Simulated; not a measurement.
AlGaN2:
```xyz
8
Lattice="3.1473 0.0000 0.0000 -1.5737 2.7257 0.0000 0.0000 0.0000 10.1842" Properties=species:S:1:pos:R:3 pbc="T T T"
Ga     0.0000     1.8171     0.0427
N      0.0000     1.8171     1.9998
Ga     1.5737     0.9086     2.6497
N      1.5737     0.9086     4.6127
Al     0.0000     1.8171     5.1894
N      0.0000     1.8171     7.0875
Al     1.5737     0.9086     7.6717
N      1.5737     0.9086     9.5701
```

PBEsol (plane waves, PAW) gives a gap of 2.71 eV without spin–orbit coupling, maximum at Γ, minimum at Γ.

Problem. What happens when spin–orbit coupling is switched on?

Solution. The gap falls by 0.01 eV, to 2.70 eV; maximum at Γ, minimum at Γ.

Problem. Give the electron effective mass with spin–orbit coupling.

Solution. 0.24 mₑ (isotropic).

Problem. Give the hole effective mass with spin–orbit coupling.

Solution. 0.47, 0.47, 9.6 mₑ (principal values).

Space group P3m1. The start of the workflow was typed in or built on a structure type; the Crystallography Open Database copy checked does not list it. Its standing as an ambient phase is unchecked. Symmetry was held in the PBEsol relaxation; whether a distortion lowers the energy is not shown.

Potentials: the earlier of the program's two PAW sets. The files were generated under PBE; for other functionals the program regenerates the frozen cores, and for LDA and PBEsol the local potential too.
